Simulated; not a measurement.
# Two-dimensional TaGeN$_{4}$Si, first-principles data

TaGeN4Si:
```
CELL_PARAMETERS angstrom
      2.99656     0.00000     0.00000
     -1.49828     2.59509     0.00000
      0.00000     0.00000    41.00000
ATOMIC_POSITIONS crystal
  N  0.66667 0.33333 0.41313
  Si 0.00000 0.00000 0.42441
  N  0.00000 0.00000 0.46684
  Ta 0.33333 0.66667 0.49709
  N  0.00000 0.00000 0.52712
  Ge 0.00000 0.00000 0.57228
  N  0.66667 0.33333 0.58687
```
The run is spin-polarised; directions of the spins, atom by atom: 0 0 0 ↑ 0 0 0.
The layer is periodic in x and y and isolated along z.

Method: DFT-r²SCAN+D4 with PAW potentials. Lattice and atoms are relaxed at this level; other levels are named.

**Structure**

| Property | Result |
|---|---|
| In-plane lattice | a = 2.997 Å |
| Distance between the outermost nuclei | 7.12 Å |

**Electronic structure**

| Item | Result |
|---|---|
| Electronic character | metallic |
| Work function | 5.38 from the upper, 5.14 eV from the lower vacuum level |
| Step of the vacuum level across the layer | 0.24 eV |

**Magnetism**

| Property | Value |
|---|---|
| Magnetic order | ferromagnetic |
| Net moment | 0.12 μB per atom |

**Charges**

| Quantity | Result |
|---|---|
| Bader charges | N -2.34 to -1.58, Si +3.14, Ta +2.20, Ge +2.13 e |

Space group P3m1 (Janus MA2Z4-type). The layer was typed in or built on a layer type; whether it exists free-standing was not checked. The cell was relaxed with r²SCAN+D4 under the symmetry of its start; its stability against distortions is not shown here. Magnetic state: ferromagnetic, the only order run, not a proven ground state. The cell computed holds one magnetic atom, so no antiferromagnetic order was within reach. Other orbital occupations within this spin state were not tried. No Hubbard U is applied. Spin–orbit coupling is left out wherever it is not named.

Potentials: the later of the program's two PAW sets.
